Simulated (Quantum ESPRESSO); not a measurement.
**Band energies of CdTe**

```
CELL_PARAMETERS angstrom
      4.58268     0.00000     0.00000
     -2.29134     3.96872     0.00000
      0.00000     0.00000     7.51440
ATOMIC_POSITIONS crystal
  Cd 0.33333 0.66667 0.00031
  Cd 0.66667 0.33333 0.50031
  Te 0.33333 0.66667 0.37469
  Te 0.66667 0.33333 0.87469
```

PBE (Quantum ESPRESSO, PseudoDojo norm-conserving, 102 Ry, scalar-relativistic); path ΓMKΓALHA,LM,KH; energies in eV from the valence-band maximum.

```csv
k (1/Å),point,band 32,band 33,band 34,band 35,band 36,band 37,band 38,band 39
0.00,Γ,-0.79,-0.79,-0.07,0.00,0.00,0.80,1.65,4.55
0.45,,-2.77,-2.50,-1.50,-0.72,-0.49,2.47,2.70,4.44
0.79,M,-3.77,-2.69,-1.85,-1.42,-0.78,2.46,2.69,4.11
0.91,,-3.77,-2.68,-1.99,-1.45,-0.96,2.74,2.92,3.99
1.25,K,-3.96,-3.01,-1.94,-1.94,-1.75,3.36,4.17,4.17
1.36,,-3.80,-2.89,-2.22,-1.66,-1.66,3.44,3.91,4.19
1.82,,-2.17,-1.99,-1.34,-0.44,-0.43,2.35,2.97,4.09
2.16,Γ,-0.79,-0.79,-0.07,0.00,0.00,0.80,1.65,4.55
2.37,,-1.27,-0.69,-0.69,-0.13,-0.13,1.76,1.77,4.56
2.58,A,-2.74,-0.42,-0.42,-0.42,-0.42,2.04,2.04,5.01
2.78,,-2.83,-0.96,-0.96,-0.59,-0.59,2.62,2.62,4.42
3.17,,-4.00,-1.48,-1.48,-1.25,-1.25,2.43,2.43,4.01
3.37,L,-4.33,-1.42,-1.42,-1.37,-1.37,2.27,2.27,3.83
3.60,,-4.28,-2.03,-2.03,-1.23,-1.23,2.72,2.72,4.40
3.83,H,-4.26,-2.46,-2.46,-1.16,-1.16,2.91,2.91,5.05
4.10,,-4.00,-1.96,-1.96,-1.29,-1.29,2.99,2.99,4.71
4.47,,-2.94,-1.20,-1.20,-0.77,-0.77,2.93,2.93,4.23
4.74,A,-2.74,-0.42,-0.42,-0.42,-0.42,2.04,2.04,5.01
4.74,L,-4.33,-1.42,-1.42,-1.37,-1.37,2.27,2.27,3.83
5.16,M,-3.77,-2.69,-1.85,-1.42,-0.78,2.46,2.69,4.11
5.16,K,-3.96,-3.01,-1.94,-1.94,-1.75,3.36,4.17,4.17
5.58,H,-4.26,-2.46,-2.46,-1.16,-1.16,2.91,2.91,5.05
```

The PBE gap is direct, 0.80 eV at Γ.

Without spin-orbit coupling, band edges of such heavy elements can be off by tenths of an eV.

Geometry relaxed with PBEsol.

This is not the ordinary phase of the substance; no match was found in the copy of COD used, and its stability was not checked.
